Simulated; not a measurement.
With PBE in a plane-wave PAW code, AlCrB in the orthorhombic phase (Cmcm; Al on 4c, B on 4c, Cr on 4c) relaxes to a = 3.002 Å, b = 13.895 Å, c = 2.967 Å. Its formation energy from the elements is -0.38 eV/atom, with no fitted shifts.

Electronic character: metallic (no gap). The magnetic state found is non-magnetic (starting moments vanished).

The start of the workflow was typed in or built on a structure type; neither database checked (COD, Materials Project) lists it. Whether it is the stable phase at ambient conditions was not checked. The cell was relaxed with PBE under the symmetry of its start; its stability against distortions is not shown here. The workflow began spin-polarised and lost its moments. The references are the lowest solids computed at this level, not always the standard phases.

Potentials: the later of the program's two PAW sets.
